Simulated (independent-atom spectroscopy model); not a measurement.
# X-ray reflectivity of Sc / TaN / GaN

Model calculation of the specular X-ray reflectivity by Parratt recursion with Névot-Croce roughness and Henke factors; no beam divergence or background; θ is the grazing angle of incidence, not 2θ. Photon energy 8047.8 eV; layers from the top.

```
layer  density (g/cm³)  thickness (nm)  roughness of its top (nm)
   Sc             2.57            31.7                       0.21
  TaN            13.79             3.3                        0.2
  GaN             6.15       substrate                       0.73
```

(θ (°), log₁₀ R): (0.080, -0.02), (0.110, -0.04), (0.140, -0.05), (0.170, -0.07), (0.200, -0.12), (0.230, -0.27), (0.260, -1.38), (0.290, -0.31), (0.320, -0.55), (0.350, -0.62), (0.380, -0.59), (0.410, -0.86), (0.440, -1.13), (0.470, -0.95), (0.500, -0.97), (0.530, -1.25), (0.560, -1.41), (0.590, -1.27), (0.620, -1.29), (0.650, -1.55), (0.680, -1.73), (0.710, -1.61), (0.740, -1.60), (0.770, -1.82), (0.800, -2.07), (0.830, -1.99), (0.860, -1.92), (0.890, -2.09), (0.920, -2.42), (0.950, -2.43), (0.980, -2.30), (1.010, -2.38), (1.040, -2.72), (1.070, -2.94), (1.100, -2.75), (1.130, -2.71), (1.160, -2.95), (1.190, -3.41), (1.220, -3.34), (1.250, -3.10), (1.280, -3.15), (1.310, -3.51), (1.340, -3.97), (1.370, -3.59), (1.400, -3.36), (1.430, -3.44), (1.460, -3.85), (1.490, -4.06), (1.520, -3.62), (1.550, -3.47), (1.580, -3.62), (1.610, -4.03), (1.640, -3.92), (1.670, -3.60), (1.700, -3.57), (1.730, -3.83), (1.760, -4.11), (1.790, -3.83), (1.820, -3.64), (1.850, -3.74)

The reflectivity stays below one half from 0.26° on. Away from its ends the grid shows 13 minima deeper than 0.02 in log₁₀ R, and log₁₀ R is -3.7 at 1.85°.
